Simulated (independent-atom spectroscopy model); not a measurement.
**X-ray reflectivity of VO₂ / Rh / Si**

Model calculation of the specular X-ray reflectivity by Parratt recursion with Névot-Croce roughness and Henke factors; no beam divergence or background; θ is the grazing angle of incidence, not 2θ. Photon energy 8047.8 eV; layers from the top.

| layer | density (g/cm³) | thickness (nm) | roughness of its top (nm) |
| --- | --- | --- | --- |
| VO₂ | 4.39 | 1.71 | 0.57 |
| Rh | 11.06 | 5.19 | 0.57 |
| Si | 2.33 | substrate | 0.88 |

```
θ (°)  log₁₀ R
  0.1    -0.02
 0.15    -0.03
  0.2    -0.04
 0.25    -0.09
  0.3    -0.15
 0.35    -0.23
  0.4    -0.33
 0.45    -0.47
  0.5    -0.64
 0.55    -0.86
  0.6    -1.11
 0.65    -1.41
  0.7    -1.77
 0.75    -2.21
  0.8    -2.78
 0.85    -3.70
  0.9    -4.70
 0.95    -3.68
    1    -3.41
 1.05    -3.34
  1.1    -3.38
 1.15    -3.47
  1.2    -3.61
 1.25    -3.78
  1.3    -3.95
 1.35    -4.10
  1.4    -4.22
 1.45    -4.32
  1.5    -4.41
 1.55    -4.52
  1.6    -4.65
 1.65    -4.81
  1.7    -4.99
 1.75    -5.16
  1.8    -5.27
 1.85    -5.29
  1.9    -5.25
 1.95    -5.21
    2    -5.18
 2.05    -5.18
  2.1    -5.20
 2.15    -5.25
  2.2    -5.32
 2.25    -5.41
  2.3    -5.51
 2.35    -5.62
  2.4    -5.73
 2.45    -5.84
  2.5    -5.95
 2.55    -6.06
```

The reflectivity stays below one half from 0.4° on. Away from its ends the grid shows 2 minima deeper than 0.02 in log₁₀ R, and log₁₀ R is -6.1 at 2.55°.
